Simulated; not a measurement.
With plane-wave PAW PBE, N in the tetragonal phase (P4_2/mnm; N on 4f) relaxes to a = 4.479 Å, c = 5.797 Å.

The Kohn–Sham gap is 7.42 eV (indirect). The valence maximum lies at A and the conduction minimum at Γ.

The first step of the workflow began from a Materials Project structure, measured or hypothetical; the Crystallography Open Database copy checked does not list it. It is not the usual solid phase (space group No. 205). The PBE relaxation kept the symmetry of its start; its stability against distortions is not shown here. The substance is a gas or liquid at ambient conditions. A crystal of weakly bound molecules computed without a dispersion correction: the cell and the soft elastic constants depend strongly on that.

Potentials: the later of the program's two PAW sets.
